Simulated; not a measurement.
Input:

TaW (rock salt, Fm-3m), a = 5.3131 Å, b = 5.3131 Å, c = 5.3131 Å, α = 90.00°, β = 90.00°, γ = 90.00°; the cell used has 2 atoms.

This is the PBEsol-relaxed structure.

**Question.** All from DFT-PBEsol with PAW potentials, unless another level is named. Predict the formation energy from the elements (no fitted shifts).

**Answer.** 1.23 eV/atom.

**Question.** What about the density of states at the Fermi level?

**Answer.** 0.44 states/eV per atom (mean over ±0.08 eV).

The start of the workflow was typed in or built on a structure type; neither database checked (COD, Materials Project) lists it. Whether it is the stable phase at ambient conditions was not checked. Symmetry was held in the PBEsol relaxation. At this level the phase is mechanically unstable. The run is not spin-polarised. Its formation energy is positive at this level, so the cell may be metastable or incomplete. The references are the lowest solids computed at this level, not always the standard phases. Spin–orbit coupling is left out wherever it is not named.

Potentials: the earlier of the program's two PAW sets. The files were generated under PBE; for other functionals the program regenerates the frozen cores, and for LDA and PBEsol the local potential too.
